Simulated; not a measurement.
BiTeBr (P3m1), relaxed with r²SCAN (plane waves, PAW): a = 4.317 Å, b = 4.317 Å, c = 6.865 Å, α = 90.00°, β = 90.00°, γ = 120.00°.

| Property | Result |
|---|---|
| gap (eV) | 1.54 |
| ΔH_f (eV/atom) | -0.56 |

The same phase is relaxed and computed with r²SCAN+D4 in the same code. What are the cell and these values now?

a = b = 4.2957 Å, c = 6.6799 Å, α = β = 90.00°, γ = 120.00°.

- gap (eV): 1.48
- ΔH_f (eV/atom): -0.55

Standing as an ambient phase not checked: BiTeBr, P3m1 (Bi on 1a, Te on 1b, Br on 1c). Weakly bound layers, chains or molecules computed without a dispersion correction, so cells and soft constants are ill determined: BiTeBr, P3m1 (Bi on 1a, Te on 1b, Br on 1c) with r²SCAN. Perhaps ordered models of mixed-site phases: BiTeBr, P3m1 (Bi on 1a, Te on 1b, Br on 1c). All cells were relaxed under the symmetry of their starts (and spin orders); stability against distortions was not tested throughout. Spin–orbit coupling is left out wherever it is not named.

Potentials: the later of the program's two PAW sets.

The program is a plane-wave DFT code.

Formation energies count from the lowest solids of the elements computed at the same level, not from gases.
